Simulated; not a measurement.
# Two-dimensional W$_{2}$CO$_{2}$, first-principles data

W₂CO₂:
```xyz
5
Lattice="2.8585 0.0000 0.0000 -1.4292 2.4755 0.0000 0.0000 0.0000 37.0000" Properties=species:S:1:pos:R:3 pbc="T T F"
O      0.0000     0.0000    15.8884
W      1.4292     0.8252    17.1054
C      0.0000     0.0000    18.5000
W      0.0000     1.6503    19.8946
O      0.0000     0.0000    21.1116
```
Free-standing layer in the xy plane with vacuum along z and no interaction between images.

Method: the unnamed program at the r²SCAN+D4 level (PAW). Lattice and atoms are relaxed at this level; other levels are named.

**Structure**

| Quantity | Result |
|---|---|
| In-plane lattice | a = 2.858 Å |
| Distance between the outermost nuclei | 5.22 Å |

**Electronic structure**

| Quantity | Value |
|---|---|
| Electronic character | metallic |
| Work function | 7.09 eV |
| Gap with spin–orbit coupling | about 0.24 eV on the mesh and path |

**Phonons**

| Quantity | Result |
|---|---|
| Highest zone-centre frequency | 809 cm⁻¹ |
| Dynamical stability at Γ | no clearly imaginary mode |

**Charges**

| Quantity | Result |
|---|---|
| Bader charges | O -1.06, W +1.86, C -1.59 e |

Space group P-3m1 (M2XT2 MXene (hcp sites)-type). The layer was typed in or built on a layer type; whether it exists free-standing was not checked. The cell was relaxed with r²SCAN+D4 under the symmetry of its start. No spin polarisation was allowed. No Hubbard U is applied. A small band overlap can be real or an error of a semilocal functional. As this level gives no gap, phonon frequencies hold no LO–TO term and depend on the k-mesh and smearing (Fermi–Dirac, 0.1 eV here). Spin–orbit coupling is left out wherever it is not named.

Potentials: the later of the program's two PAW sets.
